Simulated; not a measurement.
LiTaO$_{3}$ (LiNbO3 type, space group R3c)

```
LiTaO3
1.0
    2.59590     1.49875     4.64067
   -2.59590     1.49875     4.64067
    0.00000    -2.99749     4.64067
Li Ta O
2 2 6
Direct
  0.70567   0.70567   0.70567
  0.20567   0.20567   0.20567
  0.98777   0.98777   0.98777
  0.48777   0.48777   0.48777
  0.62568   0.86923   0.26136
  0.86923   0.26136   0.62568
  0.26136   0.62568   0.86923
  0.76136   0.36923   0.12568
  0.36923   0.12568   0.76136
  0.12568   0.76136   0.36923
```

The atoms are displaced by Q × the pattern below (from a DFPT mode at Γ, largest move 1; Q in Å), at fixed cell. It is one choice among 2 degenerate patterns.

```
atom       x       y       z
----  ------  ------  ------
Li1   -0.476  -0.879   0.000
Li2   -0.476   0.879   0.000
Ta3    0.032   0.043   0.000
Ta4    0.032  -0.043   0.000
O5    -0.010   0.026   0.072
O6    -0.148  -0.071   0.014
O7     0.005  -0.142  -0.086
O8    -0.148   0.071  -0.014
O9    -0.010  -0.026  -0.072
O10    0.005   0.142   0.086
```

These are PBE (plane waves to 420 eV, PAW, scalar-relativistic) values and carry that method's errors. k mesh 8×8×8 (Γ-centred), Fermi-Dirac smearing 0.05 eV. Energies are smeared free energies. LiTaO3 is run without spin polarisation. LiTaO3 was relaxed with its symmetry unable to fall. Spin-orbit coupling is left out, though Ta is heavy. The zero of ΔE is the undisplaced structure.

```csv
Q (Å),ΔE (meV/cell)
-0.2800,329
-0.2333,221
-0.1867,138
-0.1400,withheld
-0.0933,33
-0.0467,8
0.0000,0
0.0467,8
0.0933,33
0.1400,withheld
0.1867,138
0.2333,221
0.2800,329
```

**Question.** Fit an even polynomial form (powers 2, 4) to the given rows and predict ΔE at Q = 0.1400.

**Answer.** Least squares on the 11 given rows: ΔE = (3759)·Q² + (5570)·Q⁴, in meV/cell with Q in Å; root-mean-square residual 0.2 meV/cell. At 0.1400 the fit gives 76 meV/cell; the calculation gives 76 meV/cell, the same to the digits shown. The quadratic term alone would give 74 meV/cell.

(For displaced atoms, the force is minus the slope of the energy, and its curvature is a force constant, which sets phonon frequencies.)
